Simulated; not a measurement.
Eu: collinear spin orders tried at one geometry (relaxed with r²SCAN+D4), each a single point on a coarse k-mesh and not all checked for lower states; spin gives the starting moment in μB.

A:
```yaml
crystal:
  lattice:
    - [2.22158, -3.14179, 0.00000]
    - [2.22158, 3.14179, 0.00000]
    - [0.00000, 0.00000, 6.28359]
  atoms:
    - { symbol: Eu, position: [0.00000, 0.00000, 0.00000], spin: 7.7 }
    - { symbol: Eu, position: [0.50000, 0.50000, 0.50000], spin: -7.7 }
```

B:
```yaml
crystal:
  lattice:
    - [-2.22158, 2.22158, 2.22158]
    - [2.22158, -2.22158, 2.22158]
    - [2.22158, 2.22158, -2.22158]
  atoms:
    - { symbol: Eu, position: [0.00000, 0.00000, 0.00000], spin: 7.7 }
```

C:
```yaml
crystal:
  lattice:
    - [4.44317, 0.00000, 0.00000]
    - [0.00000, 4.44317, 0.00000]
    - [0.00000, 0.00000, 4.44317]
  atoms:
    - { symbol: Eu, position: [0.00000, 0.00000, 0.00000], spin: 7.7 }
    - { symbol: Eu, position: [0.50000, 0.50000, 0.50000], spin: -7.7 }
```

Problem. Order them by energy (lowest first) at the level DFT-r²SCAN+D4 with PAW potentials.

Solution. B (0 meV/atom), A (21 meV/atom), C (68 meV/atom)

Largest site moments (Löwdin): A 7.31, B 7.95, C 7.10 μB.

Caveat: open 4f shells can settle in a state that is not the lowest.

Space group Im-3m (bcc (W type)). Symmetry was held in the r²SCAN+D4 relaxation. The runs shown start from the moments given; the last run of the workflow is ferromagnetic, chosen from 3 collinear starts compared on coarse meshes (ties went to the first, and starts can fall back to one state), not a proven ground state. Textbook magnetic order: helical. The 4f shell is in the valence, and the state reached may lie above the lowest one. No Hubbard U is applied. The pairwise dispersion correction was not fitted to metals. Scalar-relativistic: spin–orbit coupling is off unless named, which matters more the heavier the elements.

Potentials: the earlier of the program's two PAW sets. The files were generated under PBE; for other functionals the program regenerates the frozen cores, and for LDA and PBEsol the local potential too.
